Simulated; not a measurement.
## Ge$_{2}$BSb: computed property card

Ge2BSb:
```cif
data_B3Ge6Sb3
_chemical_formula_sum 'B3 Sb3 Ge6'
_space_group_name_H-M_alt 'R3m :H'
_space_group_IT_number 160
_space_group_name_Hall 'R 3 -2"'
_cell_length_a 3.76358
_cell_length_b 3.76358
_cell_length_c 19.75535
_cell_angle_alpha 90.000
_cell_angle_beta 90.000
_cell_angle_gamma 120.000
loop_
_atom_site_label
_atom_site_type_symbol
_atom_site_symmetry_multiplicity
_atom_site_Wyckoff_symbol
_atom_site_fract_x
_atom_site_fract_y
_atom_site_fract_z
_atom_site_occupancy
B1 B 3 a 0.00000 0.00000 0.99157 1
Sb1 Sb 3 a 0.00000 0.00000 0.10794 1
Ge1 Ge 3 a 0.00000 0.00000 0.51169 1
Ge2 Ge 3 a 0.00000 0.00000 0.63884 1
```
(The calculation used a cell of 4 atoms; values per cell refer to that cell.)

Space group R3m (No. 160); conventional cell a = b = 3.7636 Å, c = 19.7553 Å, α = β = 90.00°, γ = 120.00°.

Method: plane-wave PAW PBEsol. Structure relaxed to zero pressure with the same functional. Other levels are named where they apply.

**Cell and energy**

```
Property                                                     Result
-----------------------------------------------------  ------------
Volume per atom                                            20.19 Å³
Density                                                  5.71 g/cm³
Formation energy from the elements (no fitted shifts)  0.37 eV/atom
```

**Electronic structure**

```
Item                                                                         Value
------------------------------------  --------------------------------------------
Electronic character                                             metallic (no gap)
Density of states at the Fermi level  0.15 states/eV per atom (mean over ±0.08 eV)
```

The start of the workflow was typed in or built on a structure type; neither database checked (COD, Materials Project) lists it. Its standing as an ambient phase is unchecked. Symmetry was held in the PBEsol relaxation; its stability against distortions is not shown here. The volume moved by 17 % from the start of the relaxation. Its formation energy is positive at this level, so the cell may be metastable or incomplete. The references are the lowest solids computed at this level, not always the standard phases. Scalar-relativistic: spin–orbit coupling is off unless named, which matters more the heavier the elements.

Potentials: the earlier of the program's two PAW sets. The files were generated under PBE; for other functionals the program regenerates the frozen cores, and for LDA and PBEsol the local potential too.
